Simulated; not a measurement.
Total density of states per atom from plane-wave PAW PBEsol, in 0.25 eV bins, energy from the Fermi level:

| E (eV) | states/eV/atom |
|---|---|
| -3.45 | 0.00 |
| -3.20 | 0.07 |
| -2.95 | 0.17 |
| -2.70 | 0.28 |
| -2.45 | 0.50 |
| -2.20 | 0.77 |
| -1.95 | 1.15 |
| -1.70 | 1.70 |
| -1.45 | 2.33 |
| -1.20 | 1.76 |
| -0.95 | 1.13 |
| -0.70 | 1.83 |
| -0.45 | 2.31 |
| -0.20 | 1.50 |
| 0.05 | 2.57 |
| 0.30 | 4.88 |
| 0.55 | 12.3 |
| 0.80 | 14.2 |
| 1.05 | 13.0 |

Task: Which compound is it?
A) Ba, bcc (W type)
B) Ce, fcc (Cu type)
C) Os, hcp (Mg type)
D) Ca, fcc (Cu type)

Result: B, Ce, fcc (Cu type). Within 0.5 eV of the Fermi level: Ce 4f 82 %, Ce 5d 14 %. Projections are on Löwdin-orthogonalised atomic valence shells; empty p or d shells of many metals are not among them.

Space group Fm-3m (fcc (Cu type)). Symmetry was held in the PBEsol relaxation. The workflow began spin-polarised and lost its moments. The volume lies over 15 % below that of γ-Ce, the fcc phase usual at room temperature: without moments, this cell resembles the collapsed α phase, which is fcc too. The 4f shell is in the valence. No Hubbard U is applied. Scalar-relativistic: spin–orbit coupling is off unless named, which matters more the heavier the elements.

Potentials: the earlier of the program's two PAW sets. The files were generated under PBE; for other functionals the program regenerates the frozen cores, and for LDA and PBEsol the local potential too.
